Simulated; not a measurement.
A starting guess for Al:

```xyz
1
Lattice="0.0000 2.0250 2.0250 2.0250 0.0000 2.0250 2.0250 2.0250 0.0000" Properties=species:S:1:pos:R:3 pbc="T T T"
Al     0.0000     0.0000     0.0000
```

Question: What pressure does plane-wave PAW r²SCAN find here?

Answer: -3.9 GPa.

Question: Cell and atoms are relaxed under the start's symmetry. What changes?

Answer: The volume shrinks by 4.6 % and the energy changes by -10 meV/atom; space group Fm-3m. Structure at the end of this first relaxation, on a 14×14×14 k-mesh:
```xyz
1
Lattice="0.0000 1.9934 1.9934 1.9934 0.0000 1.9934 1.9934 1.9934 0.0000" Properties=species:S:1:pos:R:3 pbc="T T T"
Al     0.0000     0.0000     0.0000
```

The r²SCAN relaxation kept the symmetry of its start.

Potentials: the earlier of the program's two PAW sets. The files were generated under PBE; for other functionals the program regenerates the frozen cores, and for LDA and PBEsol the local potential too.
